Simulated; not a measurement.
## Settings compared: MnAg

The input file (plane waves):

```yaml
crystal:
  lattice:
    - [2.91242876, 0.0, 0.0]
    - [0.0, 2.91242876, 0.0]
    - [0.0, 0.0, 4.09165186]
  atoms:
    - { symbol: Ag, position: [0.0, 0.0, 0.0] }
    - { symbol: Mn, position: [0.5, 0.5, 0.5] }
  symmetry: { tolerance: 0.0003 }
kpoints:
  mp_grid: { grid: [6, 6, 5], shift: [0, 0, 0] }
magnetization:
  spin_polarized: false
scf:
  occupations: { method: methfessel_paxton, width: 0.0676 }
hamiltonian:
  pseudopotentials: { kind: paw }
  xc: r2scan
basis:
  ecutwfc: 500
output:
  forces: true
  stress: true
  eigenvalues: true
relax:
  max_steps: 40
  cell: {}
```

Launch command:

```bash
dft run input.yaml --threads 1 --pin off --max-ram 2560MiB --backend cpu --events-out ev --progress --plain --runs-dir out
```

Origin of the cell: a known structure type with other elements, at an estimated volume, so it need not be a known compound.

Output of this run (shortened):

```
SCF iter   1: F=—  HF=-11504.890314 eV  Δρ=3.52e-2  dr2=2.80e-1  dr2_τ=2.00e-2
SCF iter   2: F=—  HF=-11504.920611 eV  S|Δr|=    0.00e0  Δρ=3.03e-2  dr2=2.14e-1  dr2_τ=4.11e-3  defer=1
SCF iter   3: F=—  HF=-11504.907130 eV  S|Δr|=    0.00e0  Δρ=1.32e-2  dr2=2.37e-2  dr2_τ=7.18e-4  defer=1
SCF iter   4: F=—  HF=-11504.915985 eV  S|Δr|=    0.00e0  Δρ=8.40e-3  dr2=5.85e-3  dr2_τ=3.11e-4  defer=1
SCF iter   5: F=—  HF=-11504.919041 eV  S|Δr|=    0.00e0  Δρ=2.22e-3  dr2=6.81e-4  dr2_τ=8.07e-5  defer=1
SCF iter   6: F=—  HF=-11504.919256 eV  S|Δr|=    0.00e0  Δρ=1.29e-3  dr2=1.56e-4  dr2_τ=6.08e-6  defer=1
SCF iter   7: F=—  HF=-11504.919496 eV  S|Δr|=    0.00e0  Δρ=7.01e-4  dr2=5.30e-5  dr2_τ=3.37e-6  defer=1
SCF iter   8: F=—  HF=-11504.919525 eV  S|Δr|=    0.00e0  Δρ=5.57e-4  dr2=2.98e-5  dr2_τ=1.85e-6  defer=1
SCF iter   9: F=—  HF=-11504.919557 eV  S|Δr|=    0.00e0  Δρ=3.63e-4  dr2=3.01e-5  dr2_τ=6.77e-7  defer=1
SCF iter  10: F=—  HF=-11504.919562 eV  S|Δr|=    0.00e0  Δρ=5.99e-5  dr2=1.06e-6  dr2_τ=9.67e-9  defer=1
SCF iter  11: F=-11504.919562 eV  HF=-11504.919562 eV  S|Δr|=    0.00e0  Δρ=1.63e-5  dr2=7.16e-8  dr2_τ=1.31e-9
relax step   1: F+E_penalty+E_count = -11504.919562 eV  Δ(F+E_penalty+E_count) = +0.000e0 eV  max|allowed force component| = 0.0 eV/Å  Δτ_max = 0.0000 Å  P = -22.478 GPa  Ω = 34.706 Å³  (11 S […]
relax step   2: F+E_penalty+E_count = -11505.444502 eV  Δ(F+E_penalty+E_count) = -5.249e-1 eV  max|allowed force component| = 0.0 eV/Å  Δτ_max = 0.0000 Å  P = -13.562 GPa  Ω = 30.485 Å³  ener […]
relax step   3: F+E_penalty+E_count = -11505.637809 eV  Δ(F+E_penalty+E_count) = -1.933e-1 eV  max|allowed force component| = 0.0 eV/Å  Δτ_max = 0.0000 Å  P = +1.653 GPa  Ω = 27.296 Å³  energ […]
relax step   4: F+E_penalty+E_count = -11505.676909 eV  Δ(F+E_penalty+E_count) = -3.910e-2 eV  max|allowed force component| = 0.0 eV/Å  Δτ_max = 0.0000 Å  P = +5.363 GPa  Ω = 26.943 Å³  energ […]
relax step   5: F+E_penalty+E_count = -11505.689519 eV  Δ(F+E_penalty+E_count) = -1.261e-2 eV  max|allowed force component| = 0.0 eV/Å  Δτ_max = 0.0000 Å  P = -0.124 GPa  Ω = 27.768 Å³  energ […]
relax step   6: F+E_penalty+E_count = -11505.689804 eV  Δ(F+E_penalty+E_count) = -2.849e-4 eV  max|allowed force component| = 0.0 eV/Å  Δτ_max = 0.0000 Å  P = -0.004 GPa  Ω = 27.770 Å³  energ […]
relax step   7: F+E_penalty+E_count = -11505.689823 eV  Δ(F+E_penalty+E_count) = -1.863e-5 eV  max|allowed force component| = 0.0 eV/Å  Δτ_max = 0.0000 Å  P = +0.003 GPa  Ω = 27.777 Å³  energ […]
relax step   8: F+E_penalty+E_count = -11505.688134 eV  Δ(F+E_penalty+E_count) = +1.688e-3 eV  max|allowed force component| = 0.0 eV/Å  Δτ_max = 0.0000 Å  P = -0.073 GPa  Ω = 27.777 Å³  stress off target by 9.40e-2 GPa […]
relax step   9: F+E_penalty+E_count = -11505.688143 eV  Δ(F+E_penalty+E_count) = -9.098e-6 eV  max|allowed force component| = 0.0 eV/Å  Δτ_max = 0.0000 Å  P = -0.005 GPa  Ω = 27.768 Å³  energ […]
relax step  10: F+E_penalty+E_count = -11505.688141 eV  Δ(F+E_penalty+E_count) = +2.223e-6 eV  max|allowed force component| = 0.0 eV/Å  Δτ_max = 0.0000 Å  P = -0.005 GPa  Ω = 27.768 Å³  stress off target by 5.07e-3 GPa […]
SCF 10 converged in 8 iterations: F = -11505.688141 eV  dr2 = 2.89e-12
basis re-selected at this cell: Δ(F+E_penalty+E_count) = +2.223e-6 eV, ΔP = +0.000 GPa vs the last step (what re-selecting the basis moved, of the pressure what is left beyond the Pulay corre […]
SCF converged after 8 iterations
Stability not checked: this state was not tested for a lower state beside it, because cold or Methfessel-Paxton smearing, or corrected tetrahedra, fill the levels in a way that the test cannot read (fill_not_monotonic; […]
Free energy (F): -11505.688141 eV
Harris-Foulkes:  -11505.688141 eV  (|F-HF|=1.82e-12)
Internal energy: -11505.684393 eV  (E = F + TS)
E sigma→0 (E₀):  -11505.687204 eV
Entropy (-TS):   -0.003748 eV (-1.874 meV/atom)
Fermi energy:    18.675083 eV
--- Per-component energies (eV) ---
  E_band       = -434.885334
  E_kinetic    = 834.533857
  E_local      = -3775.388596  (includes V_loc(G=0)·N_el)
  E_nonlocal   = 321.385851
  E_hartree    = 1658.968108
  E_xc         = -289.233279
  E_vxc        = -426.329891  (∫ρ·V_xc dr)
  E_paw        = -5229.385467  (= ΣΔE_a)
  E_vpaw       = -737.211253  (= ΣTr[D̂ρ^β])
  E_aug_tail   = 0.000061  (compensation charges beyond the density's cutoff)
  E_vtau       = 30.188500  (kinetic-family band-sum trace: ∫τ·v_τ [+ j·A + Jᵃ·Aᵃ] dr)
  E_ewald      = -5025.772573
  E_core_change = -0.792354  (= ΣΔE_core)
  E_smearing   = -0.003748  (= −TS)
  Σ components = -11505.688141   (vs F -11505.688141, Δ=0.00e0)
--- Forces (eV/Å), atoms counted from 1 ---
  atom   1  Ag    -0.000000    -0.000000     0.000000
  atom   2  Mn     0.000000     0.000000     0.000000
  max |Σ_I F_I| component: 0.0 eV/Å
--- Stress (GPa, compression-positive) ---
       -0.005069       0.000000       0.000000
        0.000000      -0.005069       0.000000
        0.000000       0.000000      -0.004128
  P = ⅓ Tr σ = -0.0048 GPa (-0.048 kbar)
--- Relaxed structure (8 steps of the walk, 8 accepted, 2 SCFs on fresh bases) ---
  F+E_penalty+E_count = -11505.688141 eV   max|allowed force component| = 0.0 eV/Å   (the final SCF, on the basis selected at the relaxed cell)
  cell:  # Å, volume = 27.7685 Å³
    - [2.564741, 0.0, 0.0]
    - [0.0, 2.564741, 0.0]
    - [0.0, 0.0, 4.221481]
  atoms:
    - { symbol: Ag, position: [0.0, 0.0, 0.0] }
    - { symbol: Mn, position: [0.5, 0.5, 0.500000] }
```

The same input was run again with these changes:

1. `scf.occupations.width` 0.0676 → default; `scf.occupations.method` methfessel_paxton → tetrahedron; `relax.f_tol` default → 0.02; `relax.max_displacement` default → 0.5
2. `basis.ecutwfc` 500 → "450 eV"
3. `hamiltonian.hubbard` default → { sites: [{ species: Mn, l: d, u_eff: 6.0 }], double_counting: amf }; `hamiltonian.xc` r2scan → lda
4. `magnetization` { spin_polarized: false } → default; `crystal.atoms[0].spin` default → 2.0; `scf.max_iter` default → 80; typed moments: Ag1 2

```csv
run,end,SCF iterations,volume (Å³/atom),max force component (eV/Å),moment (μB),ΔE(σ→0) (meV/atom)
base,converged,94,13.88,0.000,–,0
1,converged,97,13.88,0.000,–,-6.48
2,converged,93,13.88,0.000,–,1.64
3,converged,71,14.03,0.000,–,–
4,input refused,0,–,–,–,–
```

Energies are compared only where functional, datasets, charge and starting cell are the same.

Caveats of the base run: no spin polarisation, so a magnetic state may lie lower; the k mesh is coarse if the cell is a metal; the relaxation held the start's symmetry, so the end may be a saddle point.

Run 1: forces and stress under tetrahedra may miss the slope of the energy.
Run 2: the cutoff lies below the datasets' advice.

The base run took 29 s on 1 thread of Intel(R) Xeon(R) 6975P-C (Granite Rapids) (shared host), peak memory 0.46 GiB, from the program's own first density.
